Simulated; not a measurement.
Ta$_{2}$F$_{2}$N:
```yaml
crystal:
  lattice:
    - [2.92009, 0.00000, 0.00000]
    - [-1.46005, 2.52888, 0.00000]
    - [0.00000, 0.00000, 38.00000]
  atoms:
    - { symbol: F, position: [0.00000, 0.00000, 0.42489] }
    - { symbol: Ta, position: [0.66667, 0.33333, 0.46380] }
    - { symbol: N, position: [0.00000, 0.00000, 0.50000] }
    - { symbol: Ta, position: [0.33333, 0.66667, 0.53620] }
    - { symbol: F, position: [0.00000, 0.00000, 0.57511] }
```
Free-standing layer in the xy plane with vacuum along z and no interaction between images.

Relaxed with r²SCAN+D4.

**Question.** All from DFT-r²SCAN+D4 with PAW potentials, unless another level is named. Give the electronic character.

**Answer.** metallic.

**Question.** Give the gap with spin–orbit coupling.

**Answer.** none.

**Question.** What about the work function?

**Answer.** 3.65 eV.

Space group P-3m1 (M2XT2 MXene (hcp sites)-type). The layer was typed in or built on a layer type; whether it exists free-standing was not checked. The cell was relaxed with r²SCAN+D4 under the symmetry of its start; its stability against distortions is not shown here. The workflow began spin-polarised and lost its moments. Scalar-relativistic: spin–orbit coupling is off unless named, which matters more the heavier the elements.

Potentials: the later of the program's two PAW sets.
